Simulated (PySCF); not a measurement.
A molecule has these computed properties:

```
Quantity                                                                                             Result
-----------------------------------------------------------------------------------------------  ----------
dipole moment (M06-2X/def2-TZVP, PySCF; gas phase, geometry B3LYP-D3(BJ)/def2-SVP)                   1.68 D
dipole moment (PBE/def2-TZVP, PySCF; gas phase, geometry B3LYP-D3(BJ)/def2-SVP)                      1.44 D
highest occupied level (M06-2X/def2-TZVP, PySCF; gas phase, geometry B3LYP-D3(BJ)/def2-SVP)        -8.31 eV
highest occupied level (PBE/def2-TZVP, PySCF; gas phase, geometry B3LYP-D3(BJ)/def2-SVP)           -5.88 eV
orbital gap (M06-2X/def2-TZVP, PySCF; gas phase, geometry B3LYP-D3(BJ)/def2-SVP)                    9.75 eV
orbital gap (PBE/def2-TZVP, PySCF; gas phase, geometry B3LYP-D3(BJ)/def2-SVP)                       5.42 eV
mean static polarisability (PBE/def2-TZVP, PySCF; gas phase, geometry B3LYP-D3(BJ)/def2-SVP)     59.5 bohr³
mean static polarisability (M06-2X/def2-TZVP, PySCF; gas phase, geometry B3LYP-D3(BJ)/def2-SVP)  57.0 bohr³
```

### Question
Identify it.
(A) C3H2F2O (SMILES FC1=C(F)OC1)
(B) CH3FI2Si (SMILES C[Si](F)(I)I)
(C) C5H7F (SMILES C[C@H]1C=C(F)C1)
(D) CH4BClF2O (SMILES CO.FB(F)Cl)

### Answer
C, C5H7F (SMILES C[C@H]1C=C(F)C1). The others differ: CH3FI2Si (SMILES C[Si](F)(I)I) has mean static polarisability 103 bohr³ (PBE/def2-TZVP, PySCF) and dipole moment 1.91 D (PBE/def2-TZVP, PySCF); C3H2F2O (SMILES FC1=C(F)OC1) has mean static polarisability 36.4 bohr³ (M06-2X/def2-TZVP, PySCF) and mean static polarisability 38.2 bohr³ (PBE/def2-TZVP, PySCF); CH4BClF2O (SMILES CO.FB(F)Cl) has dipole moment 5.42 D (PBE/def2-TZVP, PySCF) and mean static polarisability 46.7 bohr³ (PBE/def2-TZVP, PySCF).
